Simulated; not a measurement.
(110) slab cut from the bulk of ScAl₃, 15 Å of vacuum:

```xyz
14
Lattice="4.0855 0.0000 0.0000 0.0000 5.7778 0.0000 0.0000 0.0000 23.6667" Properties=species:S:1:pos:R:3 pbc="T T T"
Sc    0.0000    2.8889    7.5000
Al    0.0000    0.0000    7.5000
Al    2.0428    1.4445    8.9445
Al    2.0428    4.3334    8.9445
Sc    0.0000    0.0000   10.3889
Al    0.0000    2.8889   10.3889
Al    2.0428    4.3334   11.8334
Al    2.0428    1.4445   11.8334
Sc    0.0000    2.8889   13.2778
Al    0.0000    0.0000   13.2778
Al    2.0428    1.4445   14.7223
Al    2.0428    4.3334   14.7223
Sc    0.0000    0.0000   16.1667
Al    0.0000    2.8889   16.1667
```

Level of theory: DFT r2SCAN, scalar-relativistic, plane waves, PAW. Settings: cutoff 500 eV, Γ-centred mesh 9×6×1 on the computed 14-atom cell, Gaussian smearing of 0.10 eV; no spin polarisation. A dipole correction removes the field between periodic images along c.

This base run converges in 8 iterations with a largest force of 0.421 eV/Å and a work function of 3.63 eV on the top face.

The slab isn't stoichiometric (Sc2Al5).

(1) What does each change do? vacuum of 3 Å; cutoff 120 eV; vacuum of 10 Å; k mesh 1×1×1; no dipole correction, vacuum of 8 Å; no dipole correction, vacuum of 5 Å; at most 5 SCF iterations; field of -0.3 V/Å along c.

In some of the runs (vacuum 3, cutoff 120, vacuum 10) charge leaks into the vacuum, so their work functions can be off.

Results:

(1)
| change | outcome | SCF iterations | ΔE (meV/atom) | Δφ top (eV) | largest force (eV/Å) | largest change of a force (eV/Å) |
| --- | --- | --- | --- | --- | --- | --- |
| vacuum of 3 Å | converged with warnings | 12 | -168.6 |  | 0.560 | 0.683 |
| cutoff 120 eV | converged with warnings | 10 | +10935.9 | +0.24 | 0.896 | 0.884 |
| vacuum of 10 Å | converged with warnings | 8 | -0.1 | 0.00 | 0.421 | 0.002 |
| k mesh 1×1×1 | converged | 16 | +502.4 |  | 0.863 | 0.851 |
| no dipole correction, vacuum of 8 Å | converged | 8 | -0.6 |  | 0.422 | 0.014 |
| no dipole correction, vacuum of 5 Å | converged | 9 | -25.2 |  | 0.406 | 0.400 |
| at most 5 SCF iterations | not converged | 5 |  |  |  |  |
| field of -0.3 V/Å along c | converged | 10 | -5.2 |  | 0.441 | 0.054 |

Cost: 9 runs of about 13 core-minutes in all, on Intel Xeon Processor @ 2.70GHz (shared hosts).